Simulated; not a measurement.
The cell is COD entry 1008976, as deposited and not checked against the literature; nothing was relaxed.

CmAs: DFT, PBE, PAW with the program's default frozen-core files, scalar-relativistic. What sets it apart from a plain run of this crystal: k mesh [15, 15, 15].

```yaml
crystal:
  lattice:
    - [0.0, 2.9505, 2.9505]
    - [2.9505, 0.0, 2.9505]
    - [2.9505, 2.9505, 0.0]
  atoms:
    - { symbol: Cm, position: [0.5, 0.5, 0.5], spin: 7.0 }
    - { symbol: As, position: [0.0, 0.0, 0.0] }
magnetization:
  spin_polarized: true
kpoints:
  mp_grid: { grid: [15, 15, 15] }
scf:
  occupations: { method: fermi_dirac, width: 0.05 }
hamiltonian:
  xc: pbe
  pseudopotentials: { kind: paw }
output:
  forces: true
  stress: true
  eigenvalues: true
  efg: { contact_densities: true }
```

Output (standing set-up lines are left out):

```
k-points: 120 of 3375
SCF iter   1: F=—  HF=-21053.525336 eV  |F-HF|=—  |Δ(HF+E_count)|=         —  Δρ=2.62e-2 (↑2.62e-2 ↓2.06e-2)  dr2=1.51e0  dr2_m=1.27e-2  M=6.905 μB ∫|m|=7.045 μB  β_m=0.30  ethr=3.10e-3  ⟨swp⟩=5.7  Hψ=21379  notcnv=0
Mixer restart at iter 1: flushing history
preconditioner: auto → Kerker (q_TF=auto, 2.534 Å⁻¹)  [metal: Δε(μ)=0.002 eV  Ē_g=10.934 eV  σ=0.050 eV  W_gap=0.01  n_scr=14 (ndim 8)  ℏωp=23.7 eV  f_vac=0.000  D(μ)=0.52/eV (n_scr^D=0)]
spin=Collinear: Kerker preconditioning applied to the charge; magnetization (m = ρ↑ − ρ↓) channel mixes plain (no charge-response kernel on spin).
SCF iter   2: F=—  HF=-21053.305197 eV  |F-HF|=—  |Δ(HF+E_count)|=   2.20e-1  Δρ=1.73e-2 (↑1.73e-2 ↓1.53e-2)  dr2=6.90e-1  dr2_m=3.39e-3  M=6.921 μB ∫|m|=7.056 μB  β_m=0.54  ethr=3.10e-3  ⟨swp⟩=2.0  Hψ=9325  notcnv=0  defer=28
SCF iter   3: F=—  HF=-21053.130070 eV  |F-HF|=—  |Δ(HF+E_count)|=   1.75e-1  Δρ=5.39e-3 (↑5.36e-3 ↓5.39e-3)  dr2=4.89e-2  dr2_m=4.34e-4  M=6.951 μB ∫|m|=7.091 μB  β_m=0.67  ethr=2.09e-3  ⟨swp⟩=2.1  Hψ=9251  notcnv=0  defer=28
SCF iter   4: F=—  HF=-21053.125226 eV  |F-HF|=—  |Δ(HF+E_count)|=         —  Δρ=2.14e-3 (↑1.32e-3 ↓2.14e-3)  dr2=5.83e-3  dr2_m=1.89e-4  M=6.963 μB ∫|m|=7.125 μB  β_m=0.67  ethr=1.48e-4  ⟨swp⟩=2.3  Hψ=10673  notcnv=0  defer=28
Mixer restart at iter 4: flushing history
SCF iter   5: F=—  HF=-21053.128929 eV  |F-HF|=—  |Δ(HF+E_count)|=   3.70e-3  Δρ=1.51e-3 (↑8.32e-4 ↓1.51e-3)  dr2=2.94e-3  dr2_m=1.03e-4  M=6.964 μB ∫|m|=7.135 μB  β_m=0.84  ethr=1.77e-5  ⟨swp⟩=1.6  Hψ=7593  notcnv=0  defer=28
SCF iter   6: F=—  HF=-21053.131099 eV  |F-HF|=—  |Δ(HF+E_count)|=   2.17e-3  Δρ=5.15e-4 (↑5.15e-4 ↓3.16e-4)  dr2=1.86e-4  dr2_m=4.03e-5  M=6.966 μB ∫|m|=7.150 μB  β_m=0.74  ethr=8.90e-6  ⟨swp⟩=2.0  Hψ=10698  notcnv=0  defer=28
SCF iter   7: F=—  HF=-21053.130924 eV  |F-HF|=—  |Δ(HF+E_count)|=   1.75e-4  Δρ=1.98e-4 (↑1.98e-4 ↓1.36e-4)  dr2=2.43e-5  dr2_m=2.11e-6  M=6.966 μB ∫|m|=7.151 μB  β_m=0.87  ethr=5.64e-7  ⟨swp⟩=2.0  Hψ=9480  notcnv=0  defer=28
SCF iter   8: F=—  HF=-21053.131031 eV  |F-HF|=—  |Δ(HF+E_count)|=   1.07e-4  Δρ=6.08e-5 (↑4.18e-5 ↓6.08e-5)  dr2=4.18e-6  dr2_m=3.23e-7  M=6.965 μB ∫|m|=7.150 μB  β_m=0.91  ethr=7.35e-8  ⟨swp⟩=2.0  Hψ=9483  notcnv=0  defer=28
SCF iter   9: F=—  HF=-21053.131036 eV  |F-HF|=—  |Δ(HF+E_count)|=   4.70e-6  Δρ=3.53e-5 (↑3.53e-5 ↓3.50e-5)  dr2=3.32e-6  dr2_m=3.41e-9  M=6.965 μB ∫|m|=7.149 μB  β_m=0.91  ethr=1.27e-8  ⟨swp⟩=2.0  Hψ=9470  notcnv=0  defer=28
SCF iter  10: F=—  HF=-21053.131037 eV  |F-HF|=—  |Δ(HF+E_count)|=   8.20e-7  Δρ=9.34e-6 (↑9.34e-6 ↓7.43e-6)  dr2=1.36e-7  dr2_m=9.37e-9  M=6.965 μB ∫|m|=7.149 μB  β_m=0.95  ethr=1.01e-8  ⟨swp⟩=2.0  Hψ=8351  notcnv=0  defer=28
SCF iter  11: F=-21053.131037 eV  HF=-21053.131037 eV  |F-HF|=2.04e-9  |Δ(HF+E_count)|=   7.50e-8  Δρ=2.74e-6 (↑2.74e-6 ↓2.03e-6)  dr2=1.14e-8  dr2_m=6.41e-10  M=6.965 μB ∫|m|=7.149 μB  ethr=3.03e-10  ⟨swp⟩=2.7  Hψ=19418  notcnv=0
SCF 1 converged in 11 iterations: F = -21053.131037 eV  dr2 = 1.14e-8
  greatest PAW one-centre occupation: 0.999 electrons in one spin orbital (limit 2), on the As atom at site 1 (counted from 0), in its partial waves of l = 2
the search or the solves at the SCF's close seem to have found levels that the self-consistency loop had missed (the run counts 5). By its estimate they hold under 1e-12 electrons; where the run keeps them, the occupations were computed again with them
SCF converged after 11 iterations
Magnetization: 6.9655 μB (19.9827 up, 13.0173 down)
Absolute magnetization: 7.1460 μB (∫|ρ↑−ρ↓|, with the PAW one-centre terms)
Spin contamination: 0.0422 ħ² per cell (⟨S²⟩ above its minimum at these occupations)
Per-site moments (μB) at R_I (Å): [(6.701220393253738, 1.2170812500000001), (-0.08644833790762207, 1.2170812500000001)]
Free energy (F): -21053.131037 eV
Harris-Foulkes:  -21053.131037 eV  (|F-HF|=2.04e-9)
Internal energy: -21053.128256 eV  (E = F + TS)
E sigma→0 (E₀):  -21053.129647 eV
Entropy (-TS):   -0.002781 eV (-1.390 meV/atom)
Fermi energy:    13.154329 eV
--- Per-component energies (eV) ---
  E_band       = -187.092728
  E_kinetic    = 461.510816
  E_local      = -3436.685362  (includes V_loc(G=0)·N_el)
  E_nonlocal   = 110.473305
  E_hartree    = 1598.147330
  E_xc         = -256.460856
  E_vxc        = -273.106903  (∫ρ·V_xc dr)
  E_paw        = -15741.031348  (= ΣΔE_a)
  E_vpaw       = -245.572539  (= ΣTr[D̂ρ^β])
  E_aug_tail   = 0.000008  (compensation charges beyond the density's cutoff)
  E_ewald      = -3789.082151
  E_smearing   = -0.002781  (= −TS)
  E_closure    = -0.000000  (closes the sum)
  Σ components = -21053.131037   (vs F -21053.131037, Δ=0.00e0)
--- Forces (eV/Å), atoms counted from 1 ---
  atom   1  Cm     0.00000000     0.00000000     0.00000000
  atom   2  As    -0.00000000     0.00000000     0.00000000
  max |Σ_I F_I| component: 7.01e-29 eV/Å
--- Stress (GPa, compression-positive) ---
        0.968907      -0.000000       0.000000
        0.000000       0.968907       0.000000
        0.000000       0.000000       0.968907
  P = ⅓ Tr σ = 0.9689 GPa (9.689 kbar)
--- PAW observables at the nuclei: V_zz in 10²¹ V/m², potentials from the cell's mean, atoms counted from 1 ---
  atom   1  Cm V_zz =    -0.000000   η = 0.0000   by run symmetry: forbidden
            electrostatic potential = -22897.081316 V   contact ρ = 50286696.902327 e/Å³   contact ρ_s (e/Å³): all electrons -14.640244, valence +102.872348
  atom   2  As V_zz =    -0.000000   η = 0.0000   by run symmetry: forbidden
            electrostatic potential = -4522.005826 V   contact ρ = 235491.280474 e/Å³   contact ρ_s (e/Å³): all electrons -1.416774, valence -1.250005
--- Band table (eV; the first three rows and the last of 240) ---
  k-point 0 ↑: bands = ["-38.5497", "-21.4465", "-21.4465", "-21.4326", "-21.4326", "-21.4326", "-8.4003", "-8.4003", "-8.4003", "1.9260", "9.8769", "9.8769", "9.8769", "10.1801", "10.4012", "10.4012", "10.4012", "14.1771", "14.1771", "14.1771", "14.2054", "14.2054", "14.2054", "15.2073"]
  k-point 1 ↑: bands = ["-38.5495", "-21.4465", "-21.4465", "-21.4326", "-21.4325", "-21.4325", "-8.4157", "-8.4013", "-8.4013", "1.9873", "9.8525", "9.8838", "9.8838", "10.1838", "10.3920", "10.3920", "10.4015", "13.3742", "13.6555", "13.6555", "14.3698", "14.3698", "14.5450", "15.7325"]
  k-point 2 ↑: bands = ["-38.5488", "-21.4466", "-21.4466", "-21.4325", "-21.4325", "-21.4325", "-8.4585", "-8.4040", "-8.4040", "2.1646", "9.7741", "9.9052", "9.9052", "10.1945", "10.3675", "10.3675", "10.4025", "12.4492", "12.9795", "12.9795", "14.6128", "14.6128", "14.6867", "16.6601"]
  k-point 119 ↓: bands = ["-34.7962", "-21.4626", "-21.4614", "-21.4481", "-21.4479", "-21.4473", "-5.9383", "-5.9298", "-5.8343", "3.2494", "10.4479", "11.2759", "11.3414", "13.8688", "13.9293", "14.1277", "14.1406", "14.2256", "14.2759", "14.4403", "16.6546", "17.2483", "17.6313", "19.5884"]
```

Where the f shell is localised, expect the real compound to differ from this run without U.

Runs of this kind can end on a higher state of the open shell or of the magnetic order, so this needn't be the ground state of the method.

The run behind this (2 atoms in its input) needed 13 s of wall time on one thread (processor not recorded). The program was a development build.
